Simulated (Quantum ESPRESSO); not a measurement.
```
CELL_PARAMETERS angstrom
      5.45578     0.00000     0.00000
      0.00000     5.45578     0.00000
      0.00000     0.00000     5.45578
ATOMIC_POSITIONS crystal
  Li 0.78314 0.21686 0.78314
  Li 0.21686 0.78314 0.21686
  Li 0.78314 0.78314 0.78314
  Li 0.21686 0.21686 0.21686
  Li 0.21686 0.78314 0.78314
  Li 0.78314 0.21686 0.21686
  Li 0.21686 0.21686 0.78314
  Li 0.78314 0.78314 0.21686
  Li 0.50000 0.50000 0.50000
  S  0.50000 0.50000 0.00000
  S  0.00000 0.50000 0.50000
  S  0.50000 0.00000 0.50000
  N  0.00000 0.00000 0.00000
```
The geometry is a computed Materials Project entry, not a measured one. It is Li9S3N in Pm-3m; whether this form has been observed was not checked. Stability against distortions was not tested.

A lattice sum over point charges, one formal value an element (Li +1, S -2, N -3), with no Sternheimer factor, costs far less than a self-consistent run. Taken along the main axis of each site's self-consistent tensor, it gives:

```csv
site,"V along that axis, point charges (a.u.)"
"Li1 (atoms 1, 2, 3, 4, 5, 6, …)",-0.059
"S (atoms 10, 11, 12)",0.004
```

How do the values of a PBE PAW density (pw.x of a modified build of Quantum ESPRESSO, JTH datasets) with the all-electron reconstruction of Petrilli and co-workers compare?


```csv
site,"Vzz, PAW (a.u.)",PAW over point charges
Li1,-0.031,0.5
S,0.205,48
```
  Cores are frozen. Against all-electron runs on small test molecules, this scheme's |Vzz| missed by +6 % on Li, −3 % on S.
